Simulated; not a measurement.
PbI₂:
```
CELL_PARAMETERS angstrom
      4.46581     0.00000     0.00000
     -2.23291     3.86751     0.00000
      0.00000     0.00000    20.42787
ATOMIC_POSITIONS crystal
  Pb 0.00000 0.00000 0.66666
  Pb 0.33333 0.66667 0.33288
  Pb 0.33333 0.66667 0.00044
  I  0.66667 0.33333 0.42414
  I  0.66667 0.33333 0.09179
  I  0.33333 0.66667 0.57537
  I  0.00000 0.00000 0.90918
  I  0.00000 0.00000 0.24157
  I  0.66667 0.33333 0.75796
```

Relaxed with LDA. Special points in fractions of this cell's reciprocal vectors: Γ (0.000, 0.000, 0.000); M (0.500, 0.000, 0.000); K (0.333, 0.333, 0.000); A (0.000, 0.000, 0.500); L (0.500, 0.000, 0.500); H (0.333, 0.333, 0.500).

Problem. List the band energies nearest the valence-band maximum at these points for LDA with spin–orbit coupling in a plane-wave PAW code.

Solution. In eV from the valence-band maximum; about four levels below and three above (degenerate sets whole), none deeper than 8.9 eV; points with the same levels are listed once.

| k | below | above |
|---|---|---|
| Γ | -0.17 -0.17 -0.16 -0.16 | 1.20 1.20 1.22 1.22 |
| M | -0.85 -0.85 -0.61 -0.61 | 2.03 2.03 2.26 2.26 |
| K | -0.64 -0.55 -0.50 -0.50 | 2.44 2.46 2.57 |
| A | -0.53 -0.53 0.00 0.00 | 1.15 1.15 1.31 1.31 |
| L | -0.82 -0.82 -0.62 -0.62 | 2.08 2.08 2.14 2.14 |
| H | -0.68 -0.60 -0.42 -0.31 | 2.27 2.33 2.55 |

Space group P3m1. The workflow started from a Materials Project entry (that database holds measured and hypothetical structures alike); the Crystallography Open Database files this formula in space group No. 156, but the cells were not matched. It is not the phase usual at ambient conditions (space group No. 164). Symmetry was held in the LDA relaxation; its stability against distortions is not shown here. A crystal of weakly bound layers computed without a dispersion correction: the cell and the soft elastic constants depend strongly on that.

Potentials: the later of the program's two PAW sets.
